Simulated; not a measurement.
The relaxed structure here is a generated cell of Be: the first start was made by placing the elements on the sites of a structure type, and the end was not matched to a known phase here, so it may be hypothetical. Known forms of Be include space group No. 194.

A relaxed structure of Be. Space group Fm-3m (No. 225), fcc (Cu type). All values below come from PBE (plane waves to 420 eV, PAW, scalar-relativistic).

```cif
data_Be
_chemical_formula_sum 'Be1'
_space_group_name_H-M_alt 'P 1'
_space_group_IT_number 1
_cell_length_a 2.23315
_cell_length_b 2.23315
_cell_length_c 2.23315
_cell_angle_alpha 60.000
_cell_angle_beta 60.000
_cell_angle_gamma 60.000
loop_
_space_group_symop_operation_xyz
  'x, y, z'
loop_
_atom_site_label
_atom_site_type_symbol
_atom_site_fract_x
_atom_site_fract_y
_atom_site_fract_z
_atom_site_occupancy
Be1 Be 0.50000 0.50000 0.50000 1
```

For Be, the volume per atom is 7.87 Å³ and the density comes out as 1.90 g/cm³. The band gap comes out as no gap (metallic) and the density of states at the Fermi level is about 0.14 states/eV/atom (0.05 eV Fermi–Dirac broadening, 25×25×25 k-mesh). The shortest distances comes out as Be–Be 2.23 Å and the k-mesh is 25×25×25.

No spin polarisation in the result.

It was reached from a disturbed copy of a I4₁/amd (No. 141) cell (AFLOW prototype A_tI4_141_a (A5, as in Sn)), against which it lies -0.64 eV/atom.
